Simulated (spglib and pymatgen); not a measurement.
Film: BiClO, P4/nmm, origin choice 1 (No. 129), a = b = 3.8934 Å, c = 7.4932 Å, α = β = γ = 90.00°.

Substrate: Si, Fd-3m, origin choice 1 (No. 227), a = b = c = 5.4437 Å, α = β = γ = 90.00°; face (110).

How well do low-index faces of BiClO match Si (110)? Give a small common cell within about 3 % in length and 1 % in angle.

Several could match; the one computed here: lattice matching after Zur and McGill, cells up to 250 Å², about 3 % in length and 1 % in angle, strain as put on the film; geometry alone, chemistry at the interface ignored.

```tsv
film face	film meshes	substrate meshes	area (Å²)	side 1 (Å)	side 2 (Å)	angle (°)	strain 1 (%)	strain 2 (%)
(001)	7	5	104.8	3.85	27.22	90.0	-1.1	-0.1
(100)	5	7	146.7	3.85	38.11	90.0	-1.1	+1.7
(110)	1	2	41.9	5.44	7.70	90.0	-1.1	+2.7
(101)	7	11	230.5	3.85	59.88	90.0	-1.1	+1.3
```

Si: Structure: Materials Project mp-149, relaxed with DFT.

Structure: Materials Project mp-22939, relaxed with DFT. Analysis: spglib and pymatgen, 0.01 Å.
